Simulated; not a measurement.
Here is the system:

TiB₂:
```xyz
6
Lattice="1.4745 -6.6976 0.0000 1.4745 6.6976 0.0000 0.0000 0.0000 2.9538" Properties=species:S:1:pos:R:3 pbc="T T T"
B      1.4745    -6.3410     0.7384
B      1.4745     6.3410     2.2153
B      1.4745     3.3523     0.7384
B      1.4745    -3.3523     2.2153
Ti     1.4745    -1.4267     0.7384
Ti     1.4745     1.4267     2.2153
```

This is the PBE-relaxed structure.

All from plane-wave PAW PBE, unless another level is named. Predict the electronic character.

metallic (no gap).

Give the formation energy from the elements (no fitted shifts).

-0.16 eV/atom.

Give the density of states at the Fermi level.

0.84 states/eV per atom (mean over ±0.08 eV).

Space group Cmcm. A made-up cell: these elements were put on the sites of a structure type; neither database checked (COD, Materials Project) lists it. It is not the phase usual at ambient conditions (space group No. 191). The cell was relaxed with PBE under the symmetry of its start; its stability against distortions is not shown here. The run is not spin-polarised. The references are the lowest solids computed at this level, not always the standard phases.

Potentials: the later of the program's two PAW sets.
